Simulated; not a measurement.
ScPd₃N:
```yaml
crystal:
  lattice:
    - [4.18032, 0.00000, 0.00000]
    - [0.00000, 4.18032, 0.00000]
    - [0.00000, 0.00000, 4.18032]
  atoms:
    - { symbol: Sc, position: [0.00000, 0.00000, 0.00000] }
    - { symbol: Pd, position: [0.00000, 0.50000, 0.50000] }
    - { symbol: Pd, position: [0.50000, 0.00000, 0.50000] }
    - { symbol: Pd, position: [0.50000, 0.50000, 0.00000] }
    - { symbol: N, position: [0.50000, 0.50000, 0.50000] }
```

Relaxed with r²SCAN.

**Question.** Map the electron localisation function on the plane through (0.000, 0.000, 0.000) spanned by u = [1, 0, 0] and v = [0, 1, 1] in lattice vectors, from plane-wave PAW r²SCAN.

**Answer.** x is the fraction of u, y of v (the angle between them is 90°; rows are the nearest grid lines); atoms in the plane: Sc at (0.00, 0.00), Pd at (0.00, 0.50), N at (0.50, 0.50).
```
|0168720123333210278610|
|1378610123333210168731|
|8986200223333220026898|
|7642001222222221002467|
|2110012222222222100112|
|1111121111111111211111|
|3332211111111111122333|
|3332111112222111112333|
|4432111234554321112344|
|4565213799999973125654|
|3455314899779984135543|
|2344325996226995234432|
|2344325996226995234432|
|3455314899779984135543|
|4565213799999973125654|
|4432111234554321112344|
|3332111112222111112333|
|3332211111111111122333|
|1111121111111111211111|
|2110012222222222100112|
|7642001222222221002467|
|8986200223333220026898|
|1378610123333210168731|
|0168720123333210278610|
```
Scale: ten equal steps from 0.025 (start of '0') to 0.783 (end of '9'), in the order '0123456789'; x runs from 0.000 to 1.00, y from 0.000 (bottom) to 1.00 (top).

The density is the valence pseudo-density with augmentation charge, so density and ELF within about 1 Å of a nucleus are not all-electron values.

Space group Pm-3m (anti-perovskite). The start of the workflow was typed in or built on a structure type; neither database checked (COD, Materials Project) lists it. Whether it is the stable phase at ambient conditions was not checked. The cell was relaxed with r²SCAN under the symmetry of its start; whether a distortion lowers the energy is not shown. No spin polarisation was allowed.

Potentials: the earlier of the program's two PAW sets. The files were generated under PBE; for other functionals the program regenerates the frozen cores, and for LDA and PBEsol the local potential too.
